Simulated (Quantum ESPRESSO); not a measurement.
Simulation results for AlSi$_{4}$Ge$_{2}$N (made-up cell)

All values are calculated (Quantum ESPRESSO 7.5). Calculation on a made-up crystal cell, not a measurement: periodic Kohn-Sham density functional theory in plane waves with PseudoDojo standard norm-conserving scalar-relativistic pseudopotentials, each functional with its own files (v0.5 for PBE, v0.4.1 for LDA and PBEsol), no spin polarisation, no spin-orbit coupling, atoms not relaxed, stress positive in tension, energies less a fixed whole-eV offset for each atom's element; levels are Kohn-Sham levels at fractions of this cell's reciprocal vectors, counted from the reference band (half the neutral cell's valence electrons, rounded up) at Gamma; error bars cover cutoff and k-mesh only, not smearing or the files; added strain carries the atoms with the cell, and shear is the tensor component; each bar is the largest change over components, and at least 0.002 eV, 0.002 eV per angstrom or 0.02 GPa; energies are for the whole cell, and the offsets were chosen from early runs and are not element reference energies.

Settings shared by all entries: lattice type zincblende/diamond; functional pbe; cutoff 1143 eV; fermi dirac smearing 0.1 eV; scf tolerance 1e-07 eV; electrons removed 0; added strain kind shear xy; k mesh 6 x 6 x 6, shifted by half a step.

```yaml
- entry: 1
  formula: AlSi4Ge2N
  kind: "made-up cell"
  unstrained_structure:
    cell_angstrom:
      - [5.4012, -0.0231, 0.0028]
      - [-0.0231, 5.3999, -0.0056]
      - [0.0028, -0.0056, 5.548]
    atoms_fractional:
      - [Si, 0.0008, 0.00216, 0.00498]
      - [Ge, 0.00677, 0.50242, 0.5131]
      - [Si, 0.52196, 0.00821, 0.49639]
      - [Si, 0.48392, 0.47447, 0.00611]
      - [Al, 0.25737, 0.24662, 0.24844]
      - [Ge, 0.24337, 0.75097, 0.74142]
      - [Si, 0.76605, 0.24543, 0.74891]
      - ["N", 0.75946, 0.75314, 0.25234]
  given:
    added_strain: -0.0182
    structure_shown: "before the added strain of -0.0182"
    atom_site: [1, 2, 3, 4, 5, 6, 7, 8]
    "atom_energy_offset [eV]": [-115, -2430, -115, -115, -64, -2430, -115, -283]
  results:
    "free_energy_less_offsets [eV]": 4.527
    "smearing_term_minus_ts [eV]": -0.06741
    scf_iterations: 11
    "pressure [GPa]": 1.308
    "stress_xx [GPa]": -1.661
    "stress_yy [GPa]": -1.44
    "stress_zz [GPa]": -0.822
    "stress_yz [GPa]": -0.1988
    "stress_xz [GPa]": -1.462
    "stress_xy [GPa]": -7.328
    force_site: [1, 2, 3, 4, 5, 6, 7, 8]
    "force_x [eV/angstrom]": [-1.549, -1.453, 0.6589, 2.841, -1.071, 1.948, -1.083, -0.2928]
    "force_y [eV/angstrom]": [-1.78, -0.1649, -1.691, 2.76, -0.9815, 1.43, -0.07844, 0.5055]
    "force_z [eV/angstrom]": [0.6304, -3.016, -1.181, -1.764, 2.284, 1.882, 1.401, -0.2362]
    "error_bar_energy [eV]": 0.00344
    "error_bar_stress [GPa]": 0.02
    "error_bar_force [eV/angstrom]": 0.01436
    error_bars_from: "tighter rerun of a related cell"
- entry: 2
  formula: AlSi4Ge2N
  kind: "made-up cell"
  unstrained_structure:
    cell_angstrom:
      - [5.4012, -0.0231, 0.0028]
      - [-0.0231, 5.3999, -0.0056]
      - [0.0028, -0.0056, 5.548]
    atoms_fractional:
      - [Si, 0.0008, 0.00216, 0.00498]
      - [Ge, 0.00677, 0.50242, 0.5131]
      - [Si, 0.52196, 0.00821, 0.49639]
      - [Si, 0.48392, 0.47447, 0.00611]
      - [Al, 0.25737, 0.24662, 0.24844]
      - [Ge, 0.24337, 0.75097, 0.74142]
      - [Si, 0.76605, 0.24543, 0.74891]
      - ["N", 0.75946, 0.75314, 0.25234]
  given:
    added_strain: -0.0118
    structure_shown: "before the added strain of -0.0118"
    atom_site: [1, 2, 3, 4, 5, 6, 7, 8]
    "atom_energy_offset [eV]": [-115, -2430, -115, -115, -64, -2430, -115, -283]
  results:
    "free_energy_less_offsets [eV]": 4.439
    "smearing_term_minus_ts [eV]": -0.06742
    scf_iterations: 11
    "pressure [GPa]": 1.101
    "stress_xx [GPa]": -1.461
    "stress_yy [GPa]": -1.223
    "stress_zz [GPa]": -0.62
    "stress_yz [GPa]": -0.1727
    "stress_xz [GPa]": -1.467
    "stress_xy [GPa]": -6.28
    force_site: [1, 2, 3, 4, 5, 6, 7, 8]
    "force_x [eV/angstrom]": [-1.474, -1.47, 0.7249, 2.742, -1.061, 1.911, -1.084, -0.2892]
    "force_y [eV/angstrom]": [-1.717, -0.0939, -1.733, 2.663, -0.9526, 1.358, -0.04038, 0.5156]
    "force_z [eV/angstrom]": [0.7238, -2.862, -1.099, -1.671, 2.058, 1.738, 1.264, -0.1514]
    "error_bar_energy [eV]": 0.00344
    "error_bar_stress [GPa]": 0.02
    "error_bar_force [eV/angstrom]": 0.01436
    error_bars_from: "tighter rerun of a related cell"
- entry: 3
  formula: AlSi4Ge2N
  kind: "made-up cell"
  unstrained_structure:
    cell_angstrom:
      - [5.4012, -0.0231, 0.0028]
      - [-0.0231, 5.3999, -0.0056]
      - [0.0028, -0.0056, 5.548]
    atoms_fractional:
      - [Si, 0.0008, 0.00216, 0.00498]
      - [Ge, 0.00677, 0.50242, 0.5131]
      - [Si, 0.52196, 0.00821, 0.49639]
      - [Si, 0.48392, 0.47447, 0.00611]
      - [Al, 0.25737, 0.24662, 0.24844]
      - [Ge, 0.24337, 0.75097, 0.74142]
      - [Si, 0.76605, 0.24543, 0.74891]
      - ["N", 0.75946, 0.75314, 0.25234]
  given:
    added_strain: 0.0002
    structure_shown: "before the added strain of 0.0002"
    atom_site: [1, 2, 3, 4, 5, 6, 7, 8]
    "atom_energy_offset [eV]": [-115, -2430, -115, -115, -64, -2430, -115, -283]
  results:
    "free_energy_less_offsets [eV]": 4.311
    "smearing_term_minus_ts [eV]": -0.06777
    scf_iterations: 11
    "pressure [GPa]": 0.8072
    "stress_xx [GPa]": -1.182
    "stress_yy [GPa]": -0.9094
    "stress_zz [GPa]": -0.3302
    "stress_yz [GPa]": -0.1226
    "stress_xz [GPa]": -1.478
    "stress_xy [GPa]": -4.329
    force_site: [1, 2, 3, 4, 5, 6, 7, 8]
    "force_x [eV/angstrom]": [-1.337, -1.504, 0.8549, 2.559, -1.044, 1.845, -1.091, -0.2837]
    "force_y [eV/angstrom]": [-1.603, 0.04144, -1.814, 2.484, -0.8977, 1.227, 0.02721, 0.5347]
    "force_z [eV/angstrom]": [0.9027, -2.587, -0.9484, -1.495, 1.637, 1.474, 1.01, 0.005888]
    "error_bar_energy [eV]": 0.00344
    "error_bar_stress [GPa]": 0.02
    "error_bar_force [eV/angstrom]": 0.01436
    error_bars_from: "tighter rerun of a related cell"
```
